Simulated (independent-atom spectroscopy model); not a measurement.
**Electron backscattering and penetration of Li₄V₃Cu₃Sb₂O₁₆**

Material: Li₄V₃Cu₃Sb₂O₁₆, density 4.758 g/cm³ (from a DFT-relaxed cell). Monte Carlo simulation with 6000 electron tracks, free-atom Dirac elastic cross sections and the Joy-Luo stopping power; no straggling, secondaries or channelling.

Beam tilt 60° from the normal.

```
beam (keV)  backscatter coefficient  mean exit energy / beam energy  depth holding 99 % of tracks (nm)  median deposition depth (nm)  radius holding 90 % of exits (nm)
         2                     0.42                            0.70                                 41                           9.6                                 29
        20                     0.46                            0.76                               1700                           460                               1100
        30                     0.47                            0.77                               3300                           900                               2200
```

Run: 1.2 s of CPU time on 1 thread of Intel(R) Xeon(R) Processor @ 2.60GHz (shared host), peak memory 0.87 GiB.
